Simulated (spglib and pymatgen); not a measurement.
Space group P4/nmm, origin choice 1 (No. 129); a = b = 4.5399 Å, c = 7.4954 Å, α = β = γ = 90.00°

| atom | site | symmetry | x | y | z |
|---|---|---|---|---|---|
| Ba | 2c | 4mm | 0.5000 | 0.0000 | 0.1916 |
| Br | 2c | 4mm | 0.0000 | 0.5000 | 0.3504 |
| F | 2a | -4m2 | 0.0000 | 0.0000 | 0.0000 |

### Question
Decompose the zone-centre vibrations into irreducible representations and say which are IR or Raman active.

### Answer
Point group 4/mmm, 6 atoms in the primitive cell, 18 modes. Γ = 2A1g + B1g + 3Eg + 3A2u + 3Eu. Acoustic: A2u + Eu. IR active: 2A2u + 2Eu. Raman active: 2A1g + B1g + 3Eg. Silent: none. (Labels as in phonopy's character tables, standard setting.)

The structure is the DFT-relaxed one (GGA, GGA+U or r2SCAN) of Materials Project entry mp-23070. (spglib and pymatgen; tolerance 0.01 Å.)
